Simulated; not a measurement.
Phonons of fluorite-structured RaF₂

The computed numbers are results of PBEsol, scalar-relativistic (no spin polarisation) in a plane-wave PAW code at 600 eV, Gaussian smearing of 0.05 eV; PAW files: the program's generated set soft_2.

```yaml
crystal:
  lattice:
    - [0.00000, 3.16468, 3.16468]
    - [3.16468, 0.00000, 3.16468]
    - [3.16468, 3.16468, 0.00000]
  atoms:
    - { symbol: Ra, position: [0.00000, 0.00000, 0.00000] }
    - { symbol: F, position: [0.25000, 0.25000, 0.25000] }
    - { symbol: F, position: [0.75000, 0.75000, 0.75000] }
```

The start was a prototype's sites filled with these elements; the Crystallography Open Database holds the compound in this structure.

Force constants come from finite displacements in a 2×2×2 supercell (the unit cell's 6×6×6 k-mesh, folded to it); the long-range dipole term is included. Masses typed (u): Ra 226.0. Points in reciprocal vectors of this cell: Γ = (0.000, 0.000, 0.000), X = (0.500, 0.000, 0.500), U = (0.625, 0.250, 0.625), K = (0.375, 0.375, 0.750), L = (0.500, 0.500, 0.500), W = (0.500, 0.250, 0.750).

Frequencies at the named points (cm⁻¹, imaginary ones negative):
| point | ω (cm⁻¹) |
| --- | --- |
| Γ | 0 0 0 167 167 228 228 228 311 |
| X | 70 70 118 145 172 172 207 207 302 |
| U | 67 89 106 147 173 184 209 225 279 |
| K | 67 89 106 147 173 184 209 225 279 |
| L | 50 50 112 181 181 201 209 209 275 |
| W | 75 96 96 146 171 194 194 248 263 |

**Question.** Is the structure dynamically stable along this path, and where does the spectrum end?

**Answer.** Yes: no branch is imaginary beyond numerical noise. The highest frequency is 311 cm⁻¹, at Γ. Points that don't fit the supercell are interpolated.

**Question.** What does the harmonic approximation give for the vibrational free energy, entropy and heat capacity?

**Answer.** Zero-point energy 30.4 meV/atom.
| T (K) | F_vib (meV/atom) | S (J/K per mole of atoms) | C_V (J/K per mole of atoms) |
| --- | --- | --- | --- |
| 100 | 25.4 | 12.3 | 15.9 |
| 200 | 5.3 | 25.7 | 21.9 |
| 300 | -26.4 | 34.9 | 23.5 |
| 400 | -66.3 | 41.8 | 24.1 |
| 500 | -112.5 | 47.2 | 24.4 |
| 600 | -163.8 | 51.7 | 24.6 |
| 700 | -219.4 | 55.5 | 24.7 |
| 800 | -278.6 | 58.8 | 24.7 |
| 900 | -341.1 | 61.7 | 24.8 |
| 1000 | -406.4 | 64.3 | 24.8 |

The highest mode, 311 cm⁻¹, is worth 450 K. At 300 K the heat capacity has reached 94 % of the classical limit 3R = 24.9 J/K per mole of atoms: a mode at k_BT already holds 92 % of its classical share, and one at 1.5 k_BT 83 %.

It ran for 90 s on 4 threads of Arm Neoverse V1, on a shared host, peak memory 3.7 GiB.

No spin–orbit coupling, a notable omission for heavy elements.
